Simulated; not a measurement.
Li3P:
```cif
data_Li6P2
_chemical_formula_sum 'Li6 P2'
_space_group_name_H-M_alt 'P63/mmc'
_space_group_IT_number 194
_space_group_name_Hall '-P 6c 2c'
_cell_length_a 4.22836
_cell_length_b 4.22836
_cell_length_c 7.55709
_cell_angle_alpha 90.000
_cell_angle_beta 90.000
_cell_angle_gamma 120.000
loop_
_atom_site_label
_atom_site_type_symbol
_atom_site_symmetry_multiplicity
_atom_site_Wyckoff_symbol
_atom_site_fract_x
_atom_site_fract_y
_atom_site_fract_z
_atom_site_occupancy
Li1 Li 2 b 0.00000 0.00000 0.25000 1
Li2 Li 4 f 0.66667 0.33333 0.08428 1
P1 P 2 c 0.33333 0.66667 0.25000 1
```

Relaxed with r²SCAN. DFT-r²SCAN with PAW potentials gives a gap of 1.10 eV.

Q: What gap does HSE06 give on the same cell (PAW)?

A: 1.30 eV, 0.20 eV more. The hybrid was solved on a coarser mesh and at special points; the gap given is the minimum over both.

| k | v1 r²SCAN | c1 r²SCAN | v1 HSE06 | c1 HSE06 |
|---|---|---|---|---|
| Γ | 0.00 | 2.94 | … | … |
| A | -0.21 | 4.34 | … | … |
| K | -1.48 | 1.10 | -1.59 | 1.30 |
| H | -1.23 | 3.03 | … | … |
| M | -0.85 | 2.40 | -0.92 | 2.67 |
| L | -1.34 | 2.40 | … | … |

Q: Top valence (v1) and lowest conduction level (c1) in eV from each method's valence maximum (which need not be a listed point): supply the withheld HSE06 values.

A: 
- A, v1 HSE06: -0.23
- A, c1 HSE06: 4.62
- Γ, v1 HSE06: 0.00
- Γ, c1 HSE06: 3.11
- L, v1 HSE06: -1.43
- L, c1 HSE06: 2.63
- H, v1 HSE06: -1.31
- H, c1 HSE06: 3.32

Cost on shared cores: the r²SCAN run (SCF on a 8×8×4 mesh, then bands and DOS) roughly 70 core-seconds, the HSE06 run (SCF on 5×5×2, then a few points) around 3 core-minutes (rough); the tasks are unlike.

Space group P6_3/mmc. The first step of the workflow began from a Materials Project structure, measured or hypothetical; the Crystallography Open Database files this formula in space group No. 194, but the cells were not matched. Its standing as an ambient phase is unchecked. The cell was relaxed with r²SCAN under the symmetry of its start; its stability against distortions is not shown here.

Potentials: the later of the program's two PAW sets.
